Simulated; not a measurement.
PbTe (rock salt)

```
PbTe
1.0
    0.00000     6.37986     6.37986
    3.18993     3.18993     6.37986
    3.18993     3.18993     0.00000
Te Pb
2 2
Direct
  0.00000   0.50000   0.50000
  0.50000   0.50000   0.50000
  0.00000   0.00000   0.00000
  0.50000   0.00000   0.00000
```

A phonon eigenvector at X = (0.5, 0.5, 0.0) is frozen into this cell: atom i moves by Q times the vector below, so Q is the largest atomic displacement, in Å. The cell is held. It is one choice among 2 degenerate patterns. (q is in reciprocal vectors of the primitive cell; the cell shown is doubled to hold the pattern.)

| atom | x | y | z |
|---|---|---|---|
| Te1 | 0.000 | -0.620 | 0.000 |
| Te2 | 0.000 | 0.620 | 0.000 |
| Pb3 | 0.000 | 1.000 | 0.000 |
| Pb4 | 0.000 | -1.000 | 0.000 |

Method: LDA (plane waves to 420 eV, PAW, scalar-relativistic). k mesh 9×9×9 (Γ-centred), Fermi-Dirac smearing 0.05 eV. PbTe was relaxed with its symmetry unable to fall. Spin-orbit coupling is left out, though Pb and Te are heavy. The relaxation of PbTe began in Pnma and ended in this group.

At one point of the scan the forces (eV/Å) are:

| atom | Fx | Fy | Fz |
|---|---|---|---|
| Te1 | 0.000 | -0.026 | 0.000 |
| Te2 | 0.000 | 0.026 | 0.000 |
| Pb3 | 0.000 | 0.074 | 0.000 |
| Pb4 | 0.000 | -0.074 | 0.000 |

### Question
Which point is it?
A) Q = -0.140 Å
B) Q = -0.047 Å
C) Q = -0.280 Å

### Answer
A, Q = -0.140 Å

(For displaced atoms, the force is minus the slope of the energy, and its curvature is a force constant, which sets phonon frequencies.)
